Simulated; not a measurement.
Formation energies in the Nb–O system, lowest calculated structure of each composition. These are PBEsol (plane waves to 420 eV, PAW, scalar-relativistic) values and carry that method's errors. Element references, the lowest calculated here: Nb (Im-3m), O (C2/m, ferromagnetic, forced by one molecule a cell; α-O2 is antiferromagnetic); gases are represented by their molecular solids.

| phase | x(O) | space group | E_f (eV/atom) |
|---|---|---|---|
| Nb | 0.000 | Im-3m | 0.00 |
| Nb2O | 0.333 | Pn-3m | -0.96 |
| NbO | 0.500 | P4/mmm | -1.18 |
| Nb2O5 | 0.714 | C2/c | -2.70 |
| O | 1.000 | C2/m | 0.00 |

Q: Construct the convex hull: which compounds lie on it, and how far above it are the others?

A: The Nb2O cell (Cu2O's structure with Nb for Cu) is hypothetical, and the NbO cell is not the known phase, which is cubic with ordered vacancies. Their energies are upper bounds and say nothing about whether real NbO is stable. On the hull: Nb2O5. Nb2O 0.30; NbO 0.70 eV/atom above.

This is the hull of the energies calculated here, no anion corrections; phases that were not calculated are missing from it, among them cubic NbO and NbO2, both known stable compounds. Values are rounded to 0.01 eV/atom. Not shown to be the ambient phase of their composition (a lower form may be missing, and a cell relaxed within its start's symmetry can be a saddle point): Nb2O (Pn-3m), NbO (P4/mmm). The compounds carry no spin polarisation. No Hubbard U is applied.
